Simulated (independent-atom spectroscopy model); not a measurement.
X-ray reflectivity of Sc / MgF₂ / La / SiO₂

Calculated: specular X-ray reflectivity by Parratt recursion with Névot-Croce roughness and Henke factors; no beam divergence or background; θ is the grazing angle of incidence, not 2θ. Photon energy 8047.8 eV; layers from the top.

```csv
layer,density (g/cm³),thickness (nm),roughness of its top (nm)
Sc,2.84,2.28,0.37
MgF₂,2.74,31.7,0.1
La,5.58,7.15,0.45
SiO₂,2.2,substrate,0.52
```

(θ (°), log₁₀ R): (0.070, -0.01), (0.090, -0.02), (0.110, -0.02), (0.130, -0.02), (0.150, -0.03), (0.170, -0.03), (0.190, -0.04), (0.210, -0.05), (0.230, -0.07), (0.250, -0.30), (0.270, -0.60), (0.290, -0.44), (0.310, -0.89), (0.330, -1.41), (0.350, -0.89), (0.370, -0.91), (0.390, -1.29), (0.410, -2.02), (0.430, -1.60), (0.450, -1.38), (0.470, -1.51), (0.490, -2.01), (0.510, -3.02), (0.530, -2.27), (0.550, -2.02), (0.570, -2.13), (0.590, -2.61), (0.610, -3.73), (0.630, -3.11), (0.650, -2.83), (0.670, -2.94), (0.690, -3.12), (0.710, -3.00), (0.730, -2.90), (0.750, -3.10), (0.770, -3.90), (0.790, -3.78), (0.810, -3.01), (0.830, -2.79), (0.850, -2.87), (0.870, -3.31), (0.890, -4.46), (0.910, -3.38), (0.930, -2.96), (0.950, -2.90), (0.970, -3.12), (0.990, -3.77), (1.010, -4.33), (1.030, -3.45), (1.050, -3.19), (1.070, -3.25), (1.090, -3.60), (1.110, -4.66), (1.130, -4.43), (1.150, -3.77), (1.170, -3.65), (1.190, -3.80), (1.210, -4.16), (1.230, -4.38), (1.250, -4.24)

The reflectivity stays below one half from 0.27° on. Away from its ends the grid shows 11 minima deeper than 0.02 in log₁₀ R, and log₁₀ R is -4.2 at 1.25°.
